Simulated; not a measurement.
Computed properties of CrIr3

CrIr$_{3}$:
```yaml
crystal:
  lattice:
    - [3.80602, 0.00000, 0.00000]
    - [0.00000, 3.80602, 0.00000]
    - [0.00000, 0.00000, 3.80602]
  atoms:
    - { symbol: Cr, position: [0.00000, 0.00000, 0.00000] }
    - { symbol: Ir, position: [0.00000, 0.50000, 0.50000] }
    - { symbol: Ir, position: [0.50000, 0.00000, 0.50000] }
    - { symbol: Ir, position: [0.50000, 0.50000, 0.00000] }
```
The run is spin-polarised; directions of the spins, atom by atom: ↓ ↑ ↑ ↑.

Space group Pm-3m (No. 221), Cu3Au type; conventional cell a = b = c = 3.8060 Å, α = β = γ = 90.00°.

Method: DFT-r²SCAN with PAW potentials. Geometry: relaxed at this level of theory. Other levels are named where they apply.

**Cell and energy**

| Property | Result |
|---|---|
| Volume per atom | 13.78 Å³ |
| Density | 18.93 g/cm³ |
| Formation energy from the elements (no fitted shifts) | -0.25 eV/atom |

**Electronic structure**

| Quantity | Result |
|---|---|
| Electronic character | metallic (no gap) |
| Density of states at the Fermi level | 0.67 states/eV per atom (mean over ±0.08 eV) |

**Magnetism**

| Quantity | Value |
|---|---|
| Magnetic order | ferrimagnetic |
| Net moment | 0.34 μB per atom |

**Mechanics**

| Quantity | Value |
|---|---|
| Bulk modulus (Birch–Murnaghan fit) | 314 GPa |
| Pressure derivative B′ | 5.2 |
| Mechanical stability | stable (all eigenvalues of C positive) |
| Hill bulk and shear moduli | 313 and 219 GPa |
| Young's modulus | 534 GPa |
| Poisson's ratio | 0.22 |
| Debye temperature from the elastic constants | 468 K |

**Charges**

| Item | Value |
|---|---|
| Bader charges | Cr +1.14, Ir -0.38 e |

The workflow started from a Materials Project entry (that database holds measured and hypothetical structures alike); the Crystallography Open Database copy checked does not list it. Its standing as an ambient phase is unchecked. The cell was relaxed with r²SCAN under the symmetry of its start, which this spin order keeps; whether a distortion lowers the energy is not shown. The final state is ferrimagnetic, chosen from 4 collinear starts compared on coarse meshes (ties went to the first, and starts can fall back to one state), not a proven ground state. Other orbital occupations within this spin state were not tried. For itinerant 3d metals, meta-GGAs of the SCAN family and hybrids are commonly reported to give too large moments. As this level gives no gap, shear constants depend on the k-mesh and smearing (Fermi–Dirac, 0.1 eV here). The references for the formation energy are fcc Ir and antiferromagnetic bcc Cr, whose moments of 2.8 μB per atom at this level are far larger than those of real chromium. Spin–orbit coupling is left out wherever it is not named.

Potentials: the later of the program's two PAW sets.
